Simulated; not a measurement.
Se:
```yaml
crystal:
  lattice:
    - [4.03691, 0.00000, 0.00000]
    - [-2.01846, 3.49607, 0.00000]
    - [0.00000, 0.00000, 5.12287]
  atoms:
    - { symbol: Se, position: [0.24875, 0.00000, 0.83333] }
    - { symbol: Se, position: [0.00000, 0.24875, 0.16667] }
    - { symbol: Se, position: [0.75125, 0.75125, 0.50000] }
```

Relaxed with PBEsol. Special points in fractions of this cell's reciprocal vectors: Γ (0.000, 0.000, 0.000); M (0.500, 0.000, 0.000); K (0.333, 0.333, 0.000); A (0.000, 0.000, 0.500); L (0.500, 0.000, 0.500); H (0.333, 0.333, 0.500).

Task: List the band energies nearest the valence-band maximum at these points for the unnamed program at the PBEsol level (PAW).

Result: In eV from the valence-band maximum; about four levels below and three above (degenerate sets whole), none deeper than 8.9 eV; points with the same levels are listed once.

```csv
k,below,above
Γ,-3.52 -3.52 -1.96 -1.96 -0.61,1.37 1.37 1.97
M,-3.93 -3.72 -1.54 -1.04,1.35 1.59 4.19
K,-3.37 -3.37 -3.14 -2.59,3.21 3.21 3.70
A,-3.19 -3.19 -1.47 -1.42 -1.42,0.82 0.82 0.83
L,-4.35 -2.56 -2.06 -0.16,1.21 2.42 2.91
H,-5.66 -5.66 -1.24 -0.06 -0.06,0.39 2.12 2.12
```

Space group P3_121 (trigonal Se type). Symmetry was held in the PBEsol relaxation. A crystal of weakly bound chains computed without a dispersion correction: the cell and the soft elastic constants depend strongly on that. Scalar-relativistic: spin–orbit coupling is off unless named, which matters more the heavier the elements.

Potentials: the earlier of the program's two PAW sets. The files were generated under PBE; for other functionals the program regenerates the frozen cores, and for LDA and PBEsol the local potential too.
